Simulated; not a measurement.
An input:

Input:
```yaml
crystal:
  lattice:
    - [3.0803811547, 0.0, 0.0]
    - [-1.5401905774, 2.6676883333, 0.0]
    - [0.0, 0.0, 13.80785]
  atoms:
    - { symbol: Sn, position: [0.3333333333, 0.6666666667, 0.75] }
    - { symbol: Sn, position: [0.6666666667, 0.3333333333, 0.25] }
    - { symbol: Mo, position: [0.3333333333, 0.6666666667, 0.086] }
    - { symbol: Mo, position: [0.6666666667, 0.3333333333, 0.586] }
    - { symbol: Mo, position: [0.6666666667, 0.3333333333, 0.914] }
    - { symbol: Mo, position: [0.3333333333, 0.6666666667, 0.414] }
    - { symbol: C, position: [0.0, 0.0, 0.0] }
    - { symbol: C, position: [0.0, 0.0, 0.5] }
kpoints:
  mp_grid: { grid: [9, 9, 2] }
basis: { xc_grid: 2 }
hamiltonian:
  xc: pbe
  pseudopotentials: { kind: paw }
scf:
  occupations: { method: gaussian, width: 0.05 }
relax:
  f_tol: 0.02
  max_steps: 150
  cell: {}
output: { eigenvalues: true }
```

Question: How many symmetry operations and irreducible k-points will the run report?

Answer: 24 operations, 24 of 162 k-points.

Question: With a cutoff of 420 eV, how many plane waves at Γ?

Answer: 2207.

It took around 100 core-seconds (rough) on shared server cores.

Space group P6_3/mmc. The start of the workflow was typed in or built on a structure type; neither database checked (COD, Materials Project) lists it. Whether it is the stable phase at ambient conditions was not checked. The cell was relaxed with PBE under the symmetry of its start; its stability against distortions is not shown here. No spin polarisation was allowed. Scalar-relativistic: spin–orbit coupling is off unless named, which matters more the heavier the elements.

Potentials: the later of the program's two PAW sets.

The program is a plane-wave DFT code.
